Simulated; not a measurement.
# Notes on ThRh$_{2}$

```xyz
6
Lattice="4.6608 0.0000 0.0000 -2.3304 4.0364 0.0000 0.0000 0.0000 5.8892" Properties=species:S:1:pos:R:3 pbc="T T T"
Rh    0.0000    0.0000    0.0000
Rh    0.0000    0.0000    2.9446
Th   -0.0002    2.6911    1.4723
Th    2.3302    1.3453    4.4169
Rh   -0.0002    2.6911    4.4169
Rh    2.3302    1.3453    1.4723
```

Single point with r2SCAN, no spin polarisation. Cutoff 500 eV, PAW datasets, 8×8×6 Γ-centred k mesh, gaussian filling (width 0.1265 eV).

- Charges: Bader charges in e: Th +1.62, Rh -0.88 to -0.74. In the mean Th gives up most and Rh takes most.
- Formation energy: -0.83 eV an atom against the elements' usual phases (free molecules for gases, crystals otherwise, with no correction for O₂ or N₂), so it is bound against them; other compounds may still compete. Relaxing would lower it.
- Stress: The pressure is 4.1 GPa (compression positive), so with the atoms held at these fractions the cell would first expand. The principal stresses 3.4, 4.5, 4.5 GPa differ, so its shape would change too.
- At the Fermi level: It is a metal, with about 1.2 states/eV a cell as the mean within 0.25 eV of the Fermi level, mostly Rh d (34 %), Th d (32 %) and Rh s (15 %).

Origin: a database entry at a rescaled volume.

Timing: the run behind this (6 atoms in its input) took 59 s of wall time on one thread (processor not recorded). The program was a development build.
